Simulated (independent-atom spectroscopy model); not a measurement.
## Microprobe k-ratios of MgIn₂N₂

Material: MgIn₂N₂, density 6.235 g/cm³ (from a DFT-relaxed cell). k-ratios are calculated against notional pure-element standards by Monte Carlo with 8000 tracks; absorption is included, secondary fluorescence is not, and H to Be give no line. Absorption of lines under 1 keV comes from tables that are poor there, so their k-ratios are uncertain by tens of per cent; lines near an edge of the matrix are ill-defined too.

Input settings:

```yaml
task: "epma"
elements: ["Mg", "In", "N"]
counts: [1, 2, 2]
density: 6.235   # g/cm^3
beam_energy: 15.0   # keV
take_off_angle: 40   # deg
```

Beam 15 keV at normal incidence, take-off angle 40°.

```
 line  mass share (%)  k-ratio  k / mass fraction  escaping fraction  mean depth (nm)
Mg Kα             8.6   0.0489               0.57               0.41              290
In Lα            81.4    0.759               0.93               0.90              250
 N Kα             9.9   0.0894               0.90               0.40              310
```

Run: 0.69 s of CPU time on 1 thread of Intel(R) Xeon(R) Processor @ 2.60GHz (shared host), peak memory 0.87 GiB. The time includes the standards where they had not yet been cached.
